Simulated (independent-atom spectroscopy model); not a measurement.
Electron backscattering and penetration of Na₂Te₂H₄O₇

Material: Na₂Te₂H₄O₇, density 3.343 g/cm³ (from a DFT-relaxed cell). Simulated by single-scattering Monte Carlo in a thick homogeneous target (6000 tracks per energy, so values carry statistical noise): Dirac partial-wave elastic cross sections of free atoms and continuous slowing down by the Joy-Luo formula, without straggling or secondary electrons. Tracks are followed down to 3 % of the beam energy or 100 eV, whichever is larger.

Input settings:

```yaml
task: "sem"
elements: ["Na", "Te", "H", "O"]
counts: [2, 2, 4, 7]
density: 3.343   # g/cm^3
beam_energy: [10, 15, 30]   # keV
tilt: 70   # deg
```

Beam tilt 70° from the normal.

| beam (keV) | backscatter coefficient | mean exit energy / beam energy | depth holding 99 % of tracks (nm) | median deposition depth (nm) | radius holding 90 % of exits (nm) |
| --- | --- | --- | --- | --- | --- |
| 10 | 0.55 | 0.79 | 740 | 180 | 490 |
| 15 | 0.57 | 0.80 | 1500 | 370 | 930 |
| 30 | 0.60 | 0.82 | 4700 | 1200 | 2900 |

Run: 1.1 s of CPU time on 1 thread of Intel(R) Xeon(R) Processor @ 2.60GHz (shared host), peak memory 0.87 GiB.
